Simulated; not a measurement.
# Data sheet: CdTe (DFT)

CdTe (rock salt, Fm-3m), a = 6.1238 Å, b = 6.1238 Å, c = 6.1238 Å, α = 90.00°, β = 90.00°, γ = 90.00°; the cell used has 2 atoms.

Space group Fm-3m (No. 225), rock salt; conventional cell a = 6.124 Å, b = 6.124 Å, c = 6.124 Å, α = 90.00°, β = 90.00°, γ = 90.00°.

Method: PBE in a plane-wave PAW code. Geometry: relaxed at this level of theory. Other levels are named where they apply.

**Cell and energy**

```
Item                                                                Result
-----------------------------------------------------  -------------------
Volume per atom                                                   28.71 Å³
Density                                                         6.94 g/cm³
Formation energy from the elements (no fitted shifts)  -27 kJ/mol of atoms
```

**Electronic structure**

```
Quantity                                                                    Result
------------------------------------  --------------------------------------------
Electronic character                                             metallic (no gap)
Density of states at the Fermi level  0.58 states/eV per atom (mean over ±0.08 eV)
Gap with spin–orbit coupling                                       none (metallic)
```

**Mechanics**

```
Property                               Value
----------------------------------  --------
Bulk modulus (Birch–Murnaghan fit)  46.5 GPa
Pressure derivative B′                   5.0
```

This is a known high-pressure phase of the composition, computed here at zero pressure and temperature. Symmetry was held in the PBE relaxation; whether a distortion lowers the energy is not shown. The references are the lowest solids computed at this level, not always the standard phases. Scalar-relativistic: spin–orbit coupling is off unless named, which matters more the heavier the elements.

Potentials: the earlier of the program's two PAW sets.
